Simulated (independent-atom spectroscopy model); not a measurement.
# X-ray reflectivity of SiO₂ / Fe / SiC

Simulated: specular X-ray reflectivity by Parratt recursion with Névot-Croce roughness and Henke factors; no beam divergence or background; θ is the grazing angle of incidence, not 2θ. Photon energy 10000 eV; layers from the top.

```
layer  density (g/cm³)  thickness (nm)  roughness of its top (nm)
 SiO₂                2            54.2                       0.49
   Fe             6.98            15.1                       0.58
  SiC             3.21       substrate                        0.8
```

| θ (°) | log₁₀ R |
| --- | --- |
| 0.06 | 0.00 |
| 0.07 | 0.00 |
| 0.08 | 0.00 |
| 0.09 | 0.00 |
| 0.1 | -0.01 |
| 0.11 | -0.01 |
| 0.12 | -0.01 |
| 0.13 | -0.01 |
| 0.14 | -0.01 |
| 0.15 | -0.02 |
| 0.16 | -0.03 |
| 0.17 | -0.09 |
| 0.18 | -0.18 |
| 0.19 | -0.08 |
| 0.2 | -0.20 |
| 0.21 | -0.18 |
| 0.22 | -0.11 |
| 0.23 | -0.13 |
| 0.24 | -0.23 |
| 0.25 | -0.24 |
| 0.26 | -0.19 |
| 0.27 | -0.21 |
| 0.28 | -0.31 |
| 0.29 | -0.43 |
| 0.3 | -0.43 |
| 0.31 | -0.44 |
| 0.32 | -0.57 |
| 0.33 | -0.86 |
| 0.34 | -1.16 |
| 0.35 | -1.23 |
| 0.36 | -1.33 |
| 0.37 | -1.58 |
| 0.38 | -1.88 |
| 0.39 | -2.12 |
| 0.4 | -2.34 |
| 0.41 | -2.02 |
| 0.42 | -1.63 |
| 0.43 | -1.48 |
| 0.44 | -1.54 |
| 0.45 | -1.76 |

The reflectivity stays below one half from 0.28° on. Away from its ends the grid shows 4 minima deeper than 0.02 in log₁₀ R, and log₁₀ R is -1.8 at 0.45°.
